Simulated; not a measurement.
SrO:
```cif
data_O2Sr2
_chemical_formula_sum 'Sr2 O2'
_space_group_name_H-M_alt 'P63/mmc'
_space_group_IT_number 194
_space_group_name_Hall '-P 6c 2c'
_cell_length_a 3.54713
_cell_length_b 3.54713
_cell_length_c 6.20875
_cell_angle_alpha 90.000
_cell_angle_beta 90.000
_cell_angle_gamma 120.000
loop_
_atom_site_label
_atom_site_type_symbol
_atom_site_symmetry_multiplicity
_atom_site_Wyckoff_symbol
_atom_site_fract_x
_atom_site_fract_y
_atom_site_fract_z
_atom_site_occupancy
Sr1 Sr 2 c 0.33333 0.66667 0.25000 1
O1 O 2 a 0.00000 0.00000 0.00000 1
```

Relaxed at zero pressure with DFT-r²SCAN with PAW potentials.

### Question
The volume is raised by 9 % and shape and atoms relax at that volume. What pressure results, and how do the axes share the change?

### Answer
-6.4 GPa; a 3.1 %, b 3.1 %, c 2.5 %; the energy rises by 33 meV/atom.

### Question
The gap sampled on the k-mesh is 3.57 eV before. And after?

### Answer
3.16 eV.

The new structure:

Space group P6₃/mmc (No. 194); a = b = 3.6583 Å, c = 6.3624 Å, α = β = 90.00°, γ = 120.00°

```
atom  site  symmetry       x       y       z
----  ----  --------  ------  ------  ------
Sr      2c      -6m2  0.3333  0.6667  0.2500
O       2a      -3m.  0.0000  0.0000  0.0000
```

The phase is kept; no other phase was compared at this pressure.

Space group P6_3/mmc (NiAs type). The first step of the workflow began from a Materials Project structure, measured or hypothetical; the Crystallography Open Database copy checked does not list it. It is not the phase usual at ambient conditions (space group No. 225). Symmetry was held in the r²SCAN relaxation; its stability against distortions is not shown here. Scalar-relativistic: spin–orbit coupling is off unless named, which matters more the heavier the elements.

Potentials: the later of the program's two PAW sets.
